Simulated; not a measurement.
The relaxed structure here is a generated cell of Si2Mo: the first start was made by a random draw of sites in a space group, and the end was not matched to a known phase here, so it may be hypothetical. Known forms of Si2Mo include space group No. 139.

A relaxed structure of Si$_{2}$Mo. Space group C2/m (No. 12). Calculation: r2SCAN (plane waves to 500 eV, PAW, scalar-relativistic).

```cif
data_MoSi2
_chemical_formula_sum 'Mo1 Si2'
_space_group_name_H-M_alt 'P 1'
_space_group_IT_number 1
_cell_length_a 3.46628
_cell_length_b 3.46628
_cell_length_c 4.80635
_cell_angle_alpha 102.683
_cell_angle_beta 102.683
_cell_angle_gamma 89.230
loop_
_space_group_symop_operation_xyz
  'x, y, z'
loop_
_atom_site_label
_atom_site_type_symbol
_atom_site_fract_x
_atom_site_fract_y
_atom_site_fract_z
_atom_site_occupancy
Mo1 Mo 0.00000 0.00000 0.50000 1
Si1 Si 0.50000 0.50000 0.50000 1
Si2 Si 0.00000 0.00000 0.00000 1
```

- Volume per atom: 18.31 Å³
- Density: 4.60 g/cm³
- Band gap: no gap (metallic)
- Density of states at the Fermi level: about 0.26 states/eV/atom (0.05 eV Fermi–Dirac broadening, 14×14×10 k-mesh)
- Shortest distances: Mo–Si 2.40 Å; Si–Si 2.86 Å; Mo–Mo 3.47 Å
- k-mesh: 14×14×10

Band energies at high-symmetry points (eV from the Fermi level; labels of this space group; no spin-orbit coupling), from −5 eV up to 1.4 eV:

```
point                                 energies
-----  ---------------------------------------
Γ      -3.71 -3.16 -1.14 -0.46 -0.45 0.93 1.18
A      -3.51 -3.31 -1.16 -0.57 -0.50 0.99 1.34
I2         -3.89 -3.78 -3.03 -2.85 -1.66 -0.03
I          -3.89 -3.78 -3.03 -2.85 -1.66 -0.03
M2         -3.82 -3.72 -3.09 -2.46 -1.79 -0.27
Y                -4.02 -3.78 -1.93 -1.51 -1.41
L2                           -3.61 -3.31 -0.11
V2           -3.64 -2.83 -1.74 -0.03 0.83 1.40
```

No spin polarisation in the result.

The run could not lose the symmetry of its start, so the end can be a saddle point.

All atoms sit on sites fixed by symmetry, so only the cell could relax.
